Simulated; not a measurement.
**How far is this Sn2TeAs4 from the hull?**

Method: DFT PBE, scalar-relativistic, plane waves, PAW. All cells share a 420 eV cutoff and Γ-centred k meshes spaced about 0.3 Å⁻¹ or finer (0.25 for metals, 2π included). No spin polarisation.

The zero of energy is the elements' standard structures at the same level; no fitted shifts are applied. The references include grey tin.

These are static total energies at zero pressure. Weakly bound directions are ill-defined at this level, which has no dispersion term (Sn2TeAs4 Fmm2). These runs have no spin–orbit coupling, which can matter for Te. In Sn4As3 R-3m an odd number of electrons in the primitive cell allows no gap without spin; a larger cell or a magnetic state could open one. The reference forms of As and Te are held partly by dispersion forces, which this level lacks.

The competitors are the elements and 10 reference phases of this chemical system (from databases or known types, among them Sn3As, Sn3As4, Sn3Te, Sn4As3, SnAs, SnTe, SnTe3, Te3As2), relaxed at the same level; other known phases may be missing.

The candidate was reached from: a relaxed cell, shaken at random and relaxed again.

```yaml
crystal:
  lattice:
    - [0.00000, 3.96806, 7.81070]
    - [3.92760, 0.00000, 7.81070]
    - [3.92760, 3.96806, 0.00000]
  atoms:
    - { symbol: Sn, position: [0.74403, 0.74403, 0.75597] }
    - { symbol: Sn, position: [0.24403, 0.24403, 0.25597] }
    - { symbol: Te, position: [0.55720, 0.55720, 0.44280] }
    - { symbol: As, position: [0.00898, 0.69633, 0.30367] }
    - { symbol: As, position: [0.93685, 0.32956, 0.06315] }
    - { symbol: As, position: [0.69633, 0.00898, 0.99102] }
    - { symbol: As, position: [0.32956, 0.93685, 0.67044] }
```

Question: Is it stable, and against what?

Answer: Not stable. Its formation energy is 0.038 eV/atom. The lowest competing mixture at this composition is this:

```tsv
phase	space group	source	share of atoms	ΔE_f (eV/atom)
As	-	element	0.4643	-0.0010
Sn4As3	R-3m (No. 166)	COD	0.2500	-0.074
SnTe	Fm-3m (No. 225)	Materials Project	0.2857	-0.288
```

The lowest database cell of As (-0.0010) lies slightly below the reference, hence the non-zero entry.

The mixture lies at -0.101 eV/atom, and the candidate lies 139 meV/atom above it. The candidate matches no cell in the subsets of the Crystallography Open Database and the Materials Project at hand. It is metastable at best. Phonons aren't part of this comparison. It holds As–As pairs (shortest 2.48 Å).
